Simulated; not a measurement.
SnO₂ (rutile, P4_2/mnm) at seven volumes, LDA (plane waves, PAW), shape and atoms relaxed at each. One row is withheld.

```
V (Å³/atom)  P (GPa)  gap on the k-mesh (eV)
-----------  -------  ----------------------
10.775         24.32                    2.30
11.130         14.75                    1.90
11.486          6.71                    1.52
11.841          0.00                    1.18
12.196             ?                       ?
12.551        -10.11                    0.61
12.906        -13.77                    0.38
```

Problem. Fit the shown pressures and predict the withheld one.

Solution. P = (3/2)B₀(x^(7/2) − x^(5/2))[1 + (3/4)(B′ − 4)(x − 1)] with x = (V₀/V)^(2/3). Least squares on the six rows gives V₀ = 11.843 Å³/atom, B₀ = 201 GPa, B′ = 5.22. At V = 12.196, x = 0.9806 and P = -5.47 GPa. The run itself gave -5.56 GPa.

Problem. Do the same for the gap.

Solution. A parabola in y = ln(V/V₀) gives E_g = 1.18 + (-10.6)y + (14)y² eV; at y = 0.0294 that is 0.88 eV. The run gave 0.88 eV.

The rutile symmetry was held at every volume. Phonons, run only at 11.841 Å³/atom, show no instability there. Under strong compression real SnO₂ distorts to the CaCl₂-type structure, which the held symmetry rules out, so the high-pressure rows describe constrained rutile. Scalar-relativistic: spin–orbit coupling is off unless named, which matters more the heavier the elements.

Potentials: the earlier of the program's two PAW sets. The files were generated under PBE; for other functionals the program regenerates the frozen cores, and for LDA and PBEsol the local potential too.
